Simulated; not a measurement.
Here is the system:

GaAs:
```cif
data_As4Ga4
_chemical_formula_sum 'Ga4 As4'
_space_group_name_H-M_alt 'P 1'
_space_group_IT_number 1
_cell_length_a 3.99431
_cell_length_b 3.99431
_cell_length_c 13.10420
_cell_angle_alpha 90.000
_cell_angle_beta 90.000
_cell_angle_gamma 120.000
loop_
_space_group_symop_operation_xyz
  'x, y, z'
loop_
_atom_site_label
_atom_site_type_symbol
_atom_site_fract_x
_atom_site_fract_y
_atom_site_fract_z
_atom_site_occupancy
Ga1 Ga 0.66667 0.33333 0.99987 1
As1 As 0.66667 0.33333 0.18776 1
Ga2 Ga 0.00000 0.00000 0.25038 1
As2 As 0.00000 0.00000 0.43699 1
Ga3 Ga 0.33333 0.66667 0.49987 1
As3 As 0.33333 0.66667 0.68776 1
Ga4 Ga 0.00000 0.00000 0.75038 1
As4 As 0.00000 0.00000 0.93699 1
```

This is the PBEsol-relaxed structure.

Problem. All from DFT-PBEsol with PAW potentials, unless another level is named. Predict the hole effective mass with spin–orbit coupling.

Solution. 0.039, 0.039, 0.80 mₑ (principal values).

Problem. And the electron effective mass?

Solution. 0.027 mₑ (isotropic).

Problem. Next, the weight of the valence-edge state by species (Voronoi cells)?

Solution. As 76 %, Ga 24 %.

Problem. And the valence-band maximum?

Solution. at Γ.

Space group P6_3mc. The start of the workflow was typed in or built on a structure type; the Crystallography Open Database copy checked does not list it. It is not the phase usual at ambient conditions (space group No. 216). The PBEsol relaxation kept the symmetry of its start; of distortions, only those at the zone centre were tested. Spin–orbit coupling is left out wherever it is not named.

Potentials: the later of the program's two PAW sets.

Edges and masses are those of Kohn–Sham bands, whose gap is no quasiparticle gap.
